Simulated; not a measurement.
## Is this HfTaN2 stable against decomposition?

Theory: DFT PBE, scalar-relativistic, plane waves, PAW. All cells share a 420 eV cutoff and Γ-centred k meshes spaced at most about 0.3 Å⁻¹ (about 0.25 or finer for metals, 2π included). No spin polarisation.

Energies over the elements count from the elements' standard structures at the same level (N₂ as a molecule), with no fitted energy shifts.

All energies are static (0 K, no zero-point motion). Spin–orbit coupling, which can matter for Hf and Ta, is left out. A magnetic state wasn't ruled out in cells without spin, among them HfTaN2 I4/mmm.

The competitors are the elements and 13 reference phases of this chemical system (from databases or known types, among them Hf2N, Hf3N2, Hf3N4, Hf3Ta, Hf4N3, HfN, HfTa, HfTaN2), relaxed at the same level; other known phases may be missing.

The candidate was reached from: random cell.

```
Hf Ta N
1.0
    -2.12947    2.12947    3.24082
     2.12947   -2.12947    3.24082
     2.12947    2.12947   -3.24082
Hf Ta N
1 1 2
Cartesian
  0.0000 0.0000 3.2408
  0.0000 0.0000 0.0000
  2.1295 0.0000 0.0000
  0.0000 2.1295 0.0000
```

The lowest competing mixture at this composition:

```json
{"phase": "HfN", "space group": "Fm-3m (No. 225)", "source": "textbook type", "share of atoms": "0.5000", "ΔE_f (eV/atom)": "-1.657"}
{"phase": "TaN", "space group": "P-62m (No. 189)", "source": "Materials Project", "share of atoms": "0.5000", "ΔE_f (eV/atom)": "-1.164"}
```

**Question.** What are the hull's energy here, the candidate's formation energy and its margin?

**Answer.** The hull lies at -1.410 eV/atom, the weighted sum of the last column. The candidate has -0.817 eV/atom, which is 0.59 eV/atom above it. The candidate matches no cell in the subsets of the Crystallography Open Database and the Materials Project at hand. A phase this far over the hull is unlikely to be made.
